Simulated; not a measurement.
LuAlN2, first-principles data

LuAlN2:
```xyz
4
Lattice="3.3980 0.0000 0.0000 -1.6990 2.9428 0.0000 0.0000 0.0000 5.3442" Properties=species:S:1:pos:R:3 pbc="T T T"
Lu     0.0000     1.9618     5.3140
N      0.0000     1.9618     2.2112
Al     1.6990     0.9809     2.7064
N      1.6990     0.9809     4.5720
```

Space group P3m1 (No. 156); conventional cell a = 3.398 Å, b = 3.398 Å, c = 5.344 Å, α = 90.00°, β = 90.00°, γ = 120.00°.

Method: PBEsol (plane waves, PAW). Structure relaxed to zero pressure with the same functional. Other levels are named where they apply.

### Cell and energy

```yaml
volume_per_atom: 13.36 Å³
density: 7.15 g/cm³
Formation energy from the elements (no fitted shifts): -1.38 eV/atom
```

### Electronic structure

```yaml
band_gap: 2.11 eV (indirect)
valence_band_maximum: at H
conduction_band_minimum: at Γ
smallest_direct_gap_on_the_standard_path: 2.79 eV
electron_effective_mass: 0.24, 0.24, 0.35 mₑ (principal values)
Electron effective mass with spin–orbit coupling: 0.24, 0.24, 0.36 mₑ (principal values)
hole_effective_mass: 1.7, 1.7, 3.5 mₑ (principal values)
Hole effective mass with spin–orbit coupling: 1.7, 1.7, 3.6 mₑ (principal values)
Gap with spin–orbit coupling: 2.01 eV
```

### Mechanics

```yaml
Bulk modulus (Birch–Murnaghan fit): 150 GPa
Pressure derivative B′: 3.9
Elastic constants (relaxed ions, GPa): C11 = 231, C12 = 99.2, C13 = 119, C14 = -6.7, C33 = 214, C44 = 50.8
mechanical_stability: stable (all eigenvalues of C positive)
hill_bulk_and_shear_moduli: 150 and 55.3 GPa
Young's modulus: 148 GPa
Poisson's ratio: 0.34
debye_temperature_from_the_elastic_constants: 392 K
Piezoelectric stress constants (proper, relaxed ions, C/m²): e15 = e24 = -0.41, e16 = e21 = -0.42, e22 = 0.42, e31 = e32 = -0.32, e33 = 1.35
```

### Dielectric response

```yaml
Electronic dielectric constant ε∞ (DFPT): 6.16 (xx = yy), 5.75 (zz)
Static dielectric constant ε0 (ions relaxed, cell fixed): 11.3 (xx = yy), 10.6 (zz)
Born charges (a third of the trace): Lu +2.84, N -2.83 to -2.71, Al +2.70 e
Largest static χ(2) component: 39 pm/V
```

### Phonons

```yaml
Highest zone-centre frequency (without LO–TO term): 694 cm⁻¹
zone_centre_stability: no imaginary mode at Γ
```

The start of the workflow was typed in or built on a structure type; neither database checked (COD, Materials Project) lists it. Its standing as an ambient phase is unchecked. The PBEsol relaxation kept the symmetry of its start. Signs of piezoelectric constants follow the polarity of the cell as given. The references are the lowest solids computed at this level, not always the standard phases (solids in place of the gases). Scalar-relativistic: spin–orbit coupling is off unless named, which matters more the heavier the elements.

Potentials: the earlier of the program's two PAW sets. The files were generated under PBE; for other functionals the program regenerates the frozen cores, and for LDA and PBEsol the local potential too.
